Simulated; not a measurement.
TiBr2:
```yaml
crystal:
  lattice:
    - [3.50818, 0.00000, 0.00000]
    - [-1.75409, 3.03817, 0.00000]
    - [0.00000, 0.00000, 6.66017]
  atoms:
    - { symbol: Br, position: [0.33333, 0.66667, 0.24907] }
    - { symbol: Br, position: [0.66667, 0.33333, 0.75093] }
    - { symbol: Ti, position: [0.00000, 0.00000, 0.00000] }
```

Relaxed with r²SCAN+D4. Special points in fractions of this cell's reciprocal vectors: Γ (0.000, 0.000, 0.000); M (0.500, 0.000, 0.000); K (0.333, 0.333, 0.000); A (0.000, 0.000, 0.500); L (0.500, 0.000, 0.500); H (0.333, 0.333, 0.500).

**Question.** List the band energies nearest the Fermi level at these points for plane-wave PAW r²SCAN+D4.

**Answer.** In eV from the Fermi level; about four levels below and three above (degenerate sets whole), none deeper than 8.9 eV; points with the same levels are listed once.

```tsv
k	below	above
Γ	-3.26 -3.26 -0.43 -0.01 -0.01	1.57 1.57 2.92
M	-5.54 -4.81 -4.45 -1.03	1.07 1.26 1.98
K	-6.49 -6.49 -5.70 -5.50 -5.50	0.57 0.57 0.74
A	-3.34 -3.34 -0.09 -0.02 -0.02	1.66 1.66 4.55
L	-4.99 -4.93 -4.30 -1.12	1.07 1.26 1.83
H	-6.54 -5.98 -5.27 -5.27	0.38 0.38 0.74
```

Space group P-3m1 (CdI2 type). The workflow started from an entry of the Crystallography Open Database (COD). Whether it is the stable phase at ambient conditions was not checked. The r²SCAN+D4 relaxation kept the symmetry of its start; its stability against distortions is not shown here. The run is not spin-polarised, though Ti²⁺ (d²) can carry a moment; magnetic states were not tried here. The measured cell filed in COD has a = 3.629 Å and c = 6.492 Å. Scalar-relativistic: spin–orbit coupling is off unless named, which matters more the heavier the elements.

Potentials: the later of the program's two PAW sets.
